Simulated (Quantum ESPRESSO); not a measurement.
**Electric field gradients in KBF$_{4}$**

```xyz
24
Lattice="8.5337 0.0000 0.0000 0.0000 5.3624 0.0000 0.0000 0.0000 6.9410" Properties=species:S:1:pos:R:3 pbc="T T T"
K      5.8290     1.3406     2.3687
K      2.7048     4.0218     4.5723
K      6.9716     4.0218     5.8392
K      1.5621     1.3406     1.1018
B      0.5436     1.3406     4.7832
B      7.9902     4.0218     2.1578
B      3.7233     4.0218     1.3127
B      4.8105     1.3406     5.6283
F      3.6010     2.8758     2.1318
F      4.9328     2.4866     4.8092
F      0.6659     2.4866     5.6023
F      7.8679     2.8758     1.3387
F      7.8679     5.1678     1.3387
F      0.6659     0.1946     5.6023
F      4.9328     0.1946     4.8092
F      3.6010     5.1678     2.1318
F      7.8230     1.3406     4.1654
F      0.7108     4.0218     2.7756
F      4.9777     4.0218     0.6949
F      3.5561     1.3406     6.2461
F      1.5762     1.3406     3.8332
F      6.9576     4.0218     3.1078
F      2.6907     4.0218     0.3627
F      5.8431     1.3406     6.5783
```
Geometry: a computed entry of the Materials Project; it was not checked against measured cells. It is KBF4 in Pnma; whether this form has been observed was not checked. Stability against distortions was not tested. Forces on the atoms reach 0.18 eV/Å at this level.

Computed: field gradients by the PAW reconstruction of the field gradient on a scalar-relativistic PBE ground state (a modified build of Quantum ESPRESSO, JTH datasets), 22.5 Ha, k-mesh 3×4×4 through Γ.

| site | site symmetry | Vzz (10²¹ V/m²) | η_Q | ∣C_Q∣ (MHz) |
|---|---|---|---|---|
| K (atoms 1, 2, 3, 4) | m | 0.84 | 0.84 | 1.19 (³⁹K) |
| B (atoms 5, 6, 7, 8) | m | under 0.2 | – | under 0.19 (¹¹B) |
| F1 (atoms 9, 10, 11, 12, 13, 14, …) | 1 | 14.25 | 0.01 | – |
| F2 (atoms 17, 18, 19, 20) | m | 15.03 | 0.00 | – |
| F3 (atoms 21, 22, 23, 24) | m | 14.66 | 0.01 | – |

Quadrupole moments taken as inputs (sizes, barn, from the tables of PySCF and pymatgen): ³⁹K 0.0585, ¹¹B 0.0406.

Convention: |Vzz| is the largest principal value, η_Q = (Vxx − Vyy)/Vzz, |C_Q| = |eQVzz/h|. Cores are frozen. Against all-electron runs on small test molecules, this scheme's |Vzz| missed by +10 % on K, −6 to +4 % (−29 % in KF) on F. The structure is static (0 K, no zero-point motion).
